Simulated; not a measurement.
Computed with DFT PBE, scalar-relativistic, plane waves, PAW. Cutoff 420 eV, Γ-centred meshes of about 0.25 Å⁻¹ or finer for metals and 0.3 Å⁻¹ for insulators (2π included), Gaussian smearing. No spin polarisation.

A search for Sb₂Te₄O relaxed 36 candidates briefly (structure types from databases with the species swapped, cells proposed by chemical analogy and random cells on Wyckoff sites, of up to 7 atoms) and refined the best few, then tested the leader with random kicks and phonons.

Energies over the elements count from the elements' standard structures at the same level (O₂ as a molecule), with no fitted energy shifts.

Question: Which structure came out lowest?

Answer: Space group C2/m (No. 12), monoclinic, a = 9.142 Å, b = 4.061 Å, c = 14.365 Å, β = 101.3°. Sb is surrounded by 1 O at 1.98 Å and 2 Te at 2.85 Å; Te on its first site is surrounded by 2 Sb at 2.85 Å; around Te on its second site lie 1 Te at 2.72 Å and 2 Te at 3.13 Å; O is surrounded by 2 Sb at 1.98 Å. It came from a cell proposed by chemical analogy (C2/m). The next of the refined candidates lies 121 meV/atom higher. Its energy over the elements is −0.18 eV/atom, and it has no gap on the mesh. It still has imaginary phonons, to 60i cm⁻¹, so a distorted form should lie lower (phonons of metals hang on the k mesh). A kick in a repeat of the cell that fits the soft mode lowered it by 5 meV/atom on a coarse mesh, which no converged run confirmed.

```xyz
7
Lattice="4.5708 -2.0303 0.0000 4.5708 2.0303 0.0000 -2.8175 0.0000 14.0856" Properties=species:S:1:pos:R:3 pbc="T T T"
Sb    4.8569    0.0000   12.7563
Sb    1.4672    0.0000    1.3294
Te    1.2491    0.0000   11.0091
Te    5.0750    0.0000    3.0766
Te   -0.1703    0.0000    6.4812
Te    6.4944    0.0000    7.6044
O     0.0000    0.0000    0.0000
```

It is the lowest that this search found, not a proven ground state; larger cells weren't tried, and a mixture of other phases may lie lower. No dispersion correction is applied, so the spacing and binding between layers, chains or molecules are poorly described. These runs have no spin–orbit coupling, which can matter for Sb and Te. The reference form of Te is held partly by dispersion forces, which this level lacks. The runs of the search kept here took about 240 CPU minutes on Intel(R) Xeon(R) 6975P-C (Granite Rapids), a shared host. Some candidate types were left out of the draw beforehand, so a known form may be missing.
